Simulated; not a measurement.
ZrO$_{2}$, first-principles data

ZrO$_{2}$:
```
CELL_PARAMETERS angstrom
      5.18927     0.00000     0.00000
      0.00000     5.24175     0.00000
     -0.90378     0.00000     5.30262
ATOMIC_POSITIONS crystal
  Zr 0.72429 0.95615 0.78985
  Zr 0.27571 0.04385 0.21015
  Zr 0.27571 0.45615 0.71015
  Zr 0.72429 0.54385 0.28985
  O  0.06488 0.17384 0.85019
  O  0.93512 0.82616 0.14981
  O  0.93512 0.67384 0.64981
  O  0.06488 0.32616 0.35019
  O  0.54892 0.25674 0.02471
  O  0.45108 0.74326 0.97529
  O  0.45108 0.75674 0.47529
  O  0.54892 0.24326 0.52471
```

Space group P2_1/c (No. 14); conventional cell a = 5.189 Å, b = 5.242 Å, c = 5.379 Å, α = γ = 90.00°, β = 99.67°.

Method: the unnamed program at the PBE level (PAW). Structure relaxed to zero pressure with the same functional. Other levels are named where they apply.

Cell and energy:

- Volume per atom: 12.02 Å³
- Density: 5.67 g/cm³
- Formation energy from the elements (no fitted shifts): -3.40 eV/atom

Electronic structure:

Band gap: 3.66 eV (indirect)
Valence-band maximum: at Γ
Conduction-band minimum: at Y2 (k = 0.500, 0.000, 0.000 in fractions of the reciprocal vectors)
Smallest direct gap on the standard path: 3.72 eV
Hole effective mass: 2.8 along y, 1.4 along z (mₑ)
Hole effective mass with spin–orbit coupling: 2.8 along y, 1.4 along z (mₑ)
Gap with spin–orbit coupling: 3.66 eV

The cell was relaxed with PBE under the symmetry of its start. No spin polarisation was allowed. The references are the lowest solids computed at this level, not always the standard phases (solids in place of the gases). Spin–orbit coupling is left out wherever it is not named.

Potentials: the earlier of the program's two PAW sets.
